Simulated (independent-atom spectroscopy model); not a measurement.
X-ray reflectivity of TiN / Si

Calculated: specular X-ray reflectivity by Parratt recursion with Névot-Croce roughness and Henke factors; no beam divergence or background; θ is the grazing angle of incidence, not 2θ. Photon energy 17479.3 eV; layers from the top.

| layer | density (g/cm³) | thickness (nm) | roughness of its top (nm) |
| --- | --- | --- | --- |
| TiN | 4.75 | 2.34 | 0.53 |
| Si | 2.33 | substrate | 0.78 |

```
θ (°)  log₁₀ R
  0.1    -0.03
 0.15    -1.25
  0.2    -1.70
 0.25    -2.03
  0.3    -2.32
 0.35    -2.59
  0.4    -2.85
 0.45    -3.12
  0.5    -3.39
 0.55    -3.67
  0.6    -3.96
 0.65    -4.26
  0.7    -4.55
 0.75    -4.82
  0.8    -5.07
 0.85    -5.28
  0.9    -5.47
 0.95    -5.64
    1    -5.80
 1.05    -5.97
  1.1    -6.15
 1.15    -6.34
  1.2    -6.55
 1.25    -6.76
  1.3    -6.98
 1.35    -7.21
  1.4    -7.44
 1.45    -7.67
  1.5    -7.91
 1.55    -8.15
  1.6    -8.39
 1.65    -8.63
  1.7    -8.88
```

The reflectivity stays below one half from 0.15° on. Away from its ends the grid shows no minima deeper than 0.02 in log₁₀ R, and log₁₀ R is -8.9 at 1.7°.
